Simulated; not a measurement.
This Ti3WC4 structure is the end of a relaxation. The cell was found from a structure generator's guess, not taken from experiment.

The calculation used DFT PBE, scalar-relativistic, plane waves, PAW. Cutoff 420 eV, Γ-centred mesh, Gaussian smearing, no spin polarisation.

```
CELL_PARAMETERS angstrom
3.07395 -4.32606 0.00000
3.07395 4.32606 0.00000
0.00000 0.00000 3.06458
ATOMIC_POSITIONS crystal
Ti 0.00000 0.50000 0.50000
Ti 0.50000 0.00000 0.50000
Ti 0.50000 0.50000 0.00000
W 0.00000 0.00000 0.00000
C 0.75089 0.24911 0.00000
C 0.75065 0.75065 0.50000
C 0.24935 0.24935 0.50000
C 0.24911 0.75089 0.00000
```

Formation energies are uncorrected and refer to the elements' standard structures at the same level.

(1) What space group does it have?

(2) How far does it lie from the elements in energy?

(3) Is it a metal?

Results:

(1) Cmmm (No. 65), with Ti and W ordered on rock salt sites. Conventional cell: a = 6.148 Å, b = 8.652 Å, c = 3.065 Å. Ti on a site of symmetry 2/m has 6 C at 2.16–2.17 Å, 4 W at 3.06 Å and 8 Ti at 3.06–3.07 Å; Ti on a site of symmetry mmm is surrounded by 6 C at 2.17 Å, 10 Ti at 3.06 Å and 2 W at 3.07 Å; W has 6 C at 2.16–2.17 Å, 10 Ti at 3.06–3.07 Å and 2 W at 3.06 Å; C on a site of symmetry m2m has 1 W at 2.16 Å and 5 Ti at 2.17 Å; 1 more site not described.

(2) −0.67 eV/atom. Whether it is stable depends on the other phases of the system, which aren't compared here.

(3) Yes, bands cross the Fermi level on the 8×8×12 mesh.

The last run used an 8×8×12 mesh (in the run's order of axes) for its 8-atom cell and Gaussian smearing of 0.10 eV. These runs have no spin–orbit coupling, which can matter for W. The reference form of C is held partly by dispersion forces, which this level lacks. Symmetry constrained the relaxation, so the result can be a saddle point.

Wall time of the runs with 8 atoms in the input, where recorded: PBE single point (2 runs), 0.51 to 1.9 s each; PBE cell relaxation, 5.1 s. They ran on 4 threads of AMD EPYC 9R45 (Zen 5). Launch command: `dft run input.yaml --threads 4 --pin off --max-ram 8192MiB --backend cpu --events-out ev --progress --plain --runs-dir out`. This isn't a like-for-like benchmark. The hosts were shared with other jobs. The program was a development build.
